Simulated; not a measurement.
Li2NiO2 in space group P-3m1 (No. 164; Li on 2d, Ni on 1b, O on 2d) at seven volumes, PBE (plane waves, PAW), shape and atoms relaxed at each. One row is withheld.

| V (Å³/atom) | P (GPa) |
|---|---|
| 7.794 | 13.25 |
| 8.051 | ? |
| 8.308 | 3.67 |
| 8.565 | 0.02 |
| 8.822 | -3.01 |
| 9.079 | -5.33 |
| 9.336 | -6.93 |

### Question
Fit the shown pressures and predict the withheld one.

### Answer
P = (3/2)B₀(x^(7/2) − x^(5/2))[1 + (3/4)(B′ − 4)(x − 1)] with x = (V₀/V)^(2/3). Least squares on the six rows gives V₀ = 8.564 Å³/atom, B₀ = 106 GPa, B′ = 6.03. At V = 8.051, x = 1.0420 and P = 7.88 GPa. The run itself gave 8.06 GPa.

The first step of the workflow began from a Materials Project structure, measured or hypothetical; the Crystallography Open Database copy checked does not list it. COD files the formula under space group No. 71, so this cell is another polymorph or a model. Its standing as an ambient phase is unchecked. The PBE relaxation kept the symmetry of its start; whether a distortion lowers the energy is not shown. Magnetic state: ferromagnetic, chosen from 5 collinear starts compared on coarse meshes (ties went to the first, and starts can fall back to one state), not a proven ground state. No Hubbard U is applied.

Potentials: the later of the program's two PAW sets.
